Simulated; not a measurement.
YH2Si2:
```
CELL_PARAMETERS angstrom
      3.21146     0.00000     0.00000
     -1.60573     2.78121     0.00000
      0.00000     0.00000    41.00000
ATOMIC_POSITIONS crystal
  H  0.33333 0.66667 0.40764
  Si 0.33333 0.66667 0.44426
  Y  0.00000 0.00000 0.50000
  Si 0.66667 0.33333 0.55574
  H  0.66667 0.33333 0.59236
```
Free-standing layer in the xy plane with vacuum along z and no interaction between images.

Relaxed with PBE.

Problem. Decompose the optical modes at Γ and say which are infrared and Raman allowed.

Solution. Point group -3m: 2A1g + 2A2u + 2Eg + 2Eu. Infrared: A2u, Eu. Raman: A1g, Eg.

Problem. Assign frequencies (DFPT, DFT-PBE with PAW potentials).

Solution. Eg 96, Eu 121, A1g 230, A2u 282, Eu 483, Eg 493, A2u 2118, A1g 2119 cm⁻¹.

Space group P-3m1 (H-capped MSi2 (111) trilayer-type). The layer was typed in or built on a layer type; whether it exists free-standing was not checked. Symmetry was held in the PBE relaxation; its stability against distortions is not shown here. No spin polarisation was allowed. As this level gives no gap, phonon frequencies hold no LO–TO term and depend on the k-mesh and smearing (Fermi–Dirac, 0.1 eV here).

Potentials: the later of the program's two PAW sets.
